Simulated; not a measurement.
CsSnBr3:
```
CsSnBr3
1.0
    5.81925     0.00000     0.00000
    0.00000     5.81925     0.00000
    0.00000     0.00000     5.81925
Cs Sn Br
1 1 3
Cartesian
  0.00000   0.00000   0.00000
  2.90963   2.90963   2.90963
  0.00000   2.90963   2.90963
  2.90963   2.90963   0.00000
  2.90963   0.00000   2.90963
```

The unnamed program at the r²SCAN level (PAW) gives a gap of 0.61 eV without spin–orbit coupling, maximum at R, minimum at R.

What happens when spin–orbit coupling is switched on?

The gap drops by 0.35 eV, to 0.26 eV; maximum at R, minimum at R.

Give the electron effective mass with spin–orbit coupling.

0.059 mₑ (isotropic).

Give the hole effective mass with spin–orbit coupling.

0.042 mₑ (isotropic).

Give the Z2 indices of the occupied bands with spin–orbit coupling.

0;(000).

Space group Pm-3m (cubic perovskite). The r²SCAN relaxation kept the symmetry of its start; of distortions, only those at the zone centre were tested.

Potentials: the later of the program's two PAW sets.
